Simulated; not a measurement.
Relaxed candidate structures of SnO:

A. P4/nmm, origin choice 1 (No. 129), tP4; a = 3.770 Å, b = 3.770 Å, c = 4.560 Å, α = 90.00°, β = 90.00°, γ = 90.00°; Sn 2c (0.500, 0.000, 0.253); O 2a (0.000, 0.000, 0.000)

B. I4/mmm (No. 139), tI8; a = b = 3.7598 Å, c = 13.1753 Å, α = β = γ = 90.00°; Sn 4e (0.000, 0.000, 0.161); O 4d (0.000, 0.500, 0.250)

C. Cmcm (No. 63), oS8; a = 3.4183 Å, b = 10.8132 Å, c = 4.1434 Å, α = 90.00°, β = 90.00°, γ = 90.00°; Sn 4c (0.000, 0.144, 0.250); O 4c (0.000, 0.231, 0.750)

D. Pnma (No. 62), oP8; a = 11.333 Å, b = 3.322 Å, c = 3.568 Å, α = β = γ = 90.00°; Sn 4c (0.130, 0.250, 0.281); O 4c (0.312, 0.250, 0.125)

Question: Rank these by energy per atom (lowest first), as PBEsol-D3(BJ) (plane waves to 420 eV, PAW, scalar-relativistic) gives it.

Answer: A (reference, the lowest among the structures calculated here), C (+0.10 eV/atom), D (+0.11 eV/atom), B (+0.15 eV/atom)

Question: Give each candidate's band gap.

Answer: No gap: A (a miss of this level: real SnO in this structure is a semiconductor). B: 1.96 eV (no spin-orbit coupling); C: 0.47 eV (no spin-orbit coupling); D: 1.07 eV (no spin-orbit coupling).

Each run could gain symmetry but not lose that of its start, so entries can be saddle points. From databases, or of a type measured for this composition: P4/nmm, tP4; the others are generated cells (placed on structure types, drawn at random, substituted or restacked) that were not matched to a known phase here. Energies are at zero temperature and pressure, without zero-point motion. The runs use different k-meshes, so differences are rounded accordingly, and C and D are too close for their order to be firm. No spin polarisation in the result.
